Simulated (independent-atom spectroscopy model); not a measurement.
## X-ray reflectivity of Nb / Si

Calculated: specular X-ray reflectivity by Parratt recursion with Névot-Croce roughness and Henke factors; no beam divergence or background; θ is the grazing angle of incidence, not 2θ. Photon energy 10000 eV; layers from the top.

```
layer  density (g/cm³)  thickness (nm)  roughness of its top (nm)
   Nb             8.24            1.61                       0.24
   Si             2.33       substrate                       0.54
```

(θ (°), log₁₀ R): (0.100, -0.02), (0.150, -0.03), (0.200, -0.59), (0.250, -1.02), (0.300, -1.28), (0.350, -1.47), (0.400, -1.63), (0.450, -1.77), (0.500, -1.90), (0.550, -2.02), (0.600, -2.13), (0.650, -2.24), (0.700, -2.34), (0.750, -2.44), (0.800, -2.54), (0.850, -2.64), (0.900, -2.73), (0.950, -2.83), (1.000, -2.93), (1.050, -3.02), (1.100, -3.12), (1.150, -3.22), (1.200, -3.32), (1.250, -3.42), (1.300, -3.52), (1.350, -3.62), (1.400, -3.72), (1.450, -3.83), (1.500, -3.93), (1.550, -4.03), (1.600, -4.13), (1.650, -4.23), (1.700, -4.33), (1.750, -4.43), (1.800, -4.52), (1.850, -4.60), (1.900, -4.69), (1.950, -4.76), (2.000, -4.83), (2.050, -4.90)

The reflectivity stays below one half from 0.2° on. Away from its ends the grid shows no minima deeper than 0.02 in log₁₀ R, and log₁₀ R is -4.9 at 2.05°.
